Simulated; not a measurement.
# What moves the field gradients of Sr₄Nb₃PO₁₄?

Cell of run 1: a computed structure from the Materials Project (it need not be an observed phase), atoms as given.

```xyz
22
Lattice="4.0698 0.0000 0.0000 -0.0182 5.7880 0.0000 -1.9594 -0.8709 13.1499" Properties=species:S:1:pos:R:3 pbc="T T T"
Sr   -0.0041   -0.1335    8.0622
Sr    2.0872    2.8551    5.6697
Sr    0.0752    1.7618   11.5626
Sr    2.0282    5.4493    1.4121
Nb    0.0373   -0.1818    4.3481
Nb   -0.0043    2.5626    1.4681
Nb    2.1135    4.6249   11.5852
P     1.6843    2.6688    8.7922
O     0.0797    4.4168   11.7725
O     2.0437    2.4360    1.2187
O     2.1724    2.8476   10.3314
O     0.0132    0.8294    2.4424
O     1.9669    3.9759    8.0102
O     0.0446    1.3454    5.3867
O     0.0173    4.3374    5.7375
O     2.1501    1.4962    7.8753
O     2.1321    0.2457   12.8988
O    -1.9542    3.0573   13.1463
O     2.1100   -0.0397   10.1528
O     0.0044    3.8323    2.8220
O     0.2031    2.3898    9.0524
O     2.0450    5.4515    4.0510
```

Atom numbers follow the list; atoms alike are taken as one site, whose name carries the number of the first.

All runs are DFT with the program (plane waves and PAW, scalar-relativistic unless spin–orbit coupling is named, Γ-centred meshes, Fermi–Dirac smearing where given) in this cell.

Run 1: PBE, atoms as given; 420 eV, 5×4×2 k-points, smearing 0.02 eV.
Run 2: r2SCAN, atoms as given; 500 eV, 5×4×2 k-points, smearing 0.02 eV.
Run 3: PBE, atoms as given; 550 eV, 5×4×2 k-points, smearing 0.02 eV.

| run | Sr2 V_zz (η) | Nb5 V_zz (η) | O11 V_zz (η) | O16 V_zz (η) |
| --- | --- | --- | --- | --- |
| 1 | 7.29 (0.91) | -6.31 (0.10) | 10.31 (0.29) | 10.01 (0.31) |
| 2 | 7.71 (0.90) | -6.28 (0.22) | 10.65 (0.31) | 10.43 (0.31) |
| 3 | ? | ? | ? | ? |

V_zz in 10²¹ V/m²; 4 of the 22 sets of like atoms are followed.

Q: Estimate the row of run 3.

A: Sr2: 7.30 (0.91); Nb5: -6.30 (0.10); O11: 10.34 (0.29); O16: 10.03 (0.31). It lies nearest to run 1, from whose tensors on these sites it differs by 0.03 at most (largest principal value of the difference, on O11). Taken one at a time, the functional (r2SCAN with its higher cutoff) moves the tensors on these sites by up to 0.46 (largest principal value of the change, on Nb5), the cutoff by 0.03 (O11).

Without spin–orbit coupling (the program notes it for Nb and Sr) the gradients can shift by some per cent, and by up to a factor of two, as the program warns. In runs 1, 2, 3 the atoms aren't at the calculated equilibrium (largest force 0.91, 1.3, 0.91 eV/Å). The cell isn't the equilibrium one in run 2 (calculated pressure -6 GPa), and the entry's cell may itself be off.

Time and hardware: 3 timed runs behind this (inputs of 22 atoms) took 1.7 to 3.5 min of wall time each, on 2 threads of Intel Xeon at 2.5 GHz (Skylake/Cascade Lake). Launch command: `dft run input.yaml --threads 2 --pin off --max-ram 5120MiB --backend cpu --events-out ev --progress --plain --runs-dir out`. The hosts were shared, so the times are rough. The program was a development build.
